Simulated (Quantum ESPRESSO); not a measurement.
```cif
data_ORb2
_chemical_formula_sum 'O1 Rb2'
_space_group_name_H-M_alt 'P 1'
_space_group_IT_number 1
_cell_length_a 4.67595
_cell_length_b 4.67595
_cell_length_c 4.67595
_cell_angle_alpha 59.412
_cell_angle_beta 59.412
_cell_angle_gamma 59.412
loop_
_space_group_symop_operation_xyz
  'x, y, z'
loop_
_atom_site_label
_atom_site_type_symbol
_atom_site_fract_x
_atom_site_fract_y
_atom_site_fract_z
_atom_site_occupancy
O1 O 0.00000 0.00000 0.00000 1
Rb1 Rb 0.24989 0.24989 0.24989 1
Rb2 Rb 0.75011 0.75011 0.75011 1
```

The PBEsol cell relaxed from Materials Project entry mp-753746 was given an isotropic strain of -1.5 % on all lattice vectors, and the atoms were relaxed again.

What does PBEsol (pw.x of Quantum ESPRESSO, ONCV potentials, without SOC) give for the electronic structure near the Fermi level?

The PBEsol gap is indirect, 1.64 eV, from F to Γ; the smallest direct gap is 2.44 eV. 

The structure is a Materials Project entry; no match was found in the copy of COD used, and its stability was not checked.
